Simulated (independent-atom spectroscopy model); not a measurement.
# X-ray reflectivity of WO₃ / SrTiO₃

Model calculation of the specular X-ray reflectivity by Parratt recursion with Névot-Croce roughness and Henke factors; no beam divergence or background; θ is the grazing angle of incidence, not 2θ. Photon energy 10000 eV; layers from the top.

```csv
layer,density (g/cm³),thickness (nm),roughness of its top (nm)
WO₃,7.14,4.13,0.18
SrTiO₃,5.12,substrate,0.66
```

```
θ (°)  log₁₀ R
  0.1    -0.02
 0.15    -0.03
  0.2    -0.04
 0.25    -0.16
  0.3    -0.92
 0.35    -1.28
  0.4    -1.56
 0.45    -1.80
  0.5    -2.01
 0.55    -2.21
  0.6    -2.41
 0.65    -2.60
  0.7    -2.78
 0.75    -2.95
  0.8    -3.11
 0.85    -3.24
  0.9    -3.36
 0.95    -3.45
    1    -3.53
 1.05    -3.60
  1.1    -3.66
 1.15    -3.73
  1.2    -3.79
 1.25    -3.86
  1.3    -3.93
 1.35    -4.01
  1.4    -4.08
 1.45    -4.16
  1.5    -4.24
 1.55    -4.32
  1.6    -4.39
 1.65    -4.46
  1.7    -4.52
 1.75    -4.58
  1.8    -4.63
 1.85    -4.68
  1.9    -4.73
 1.95    -4.78
    2    -4.83
 2.05    -4.88
```

The reflectivity stays below one half from 0.3° on. Away from its ends the grid shows no minima deeper than 0.02 in log₁₀ R, and log₁₀ R is -4.9 at 2.05°.
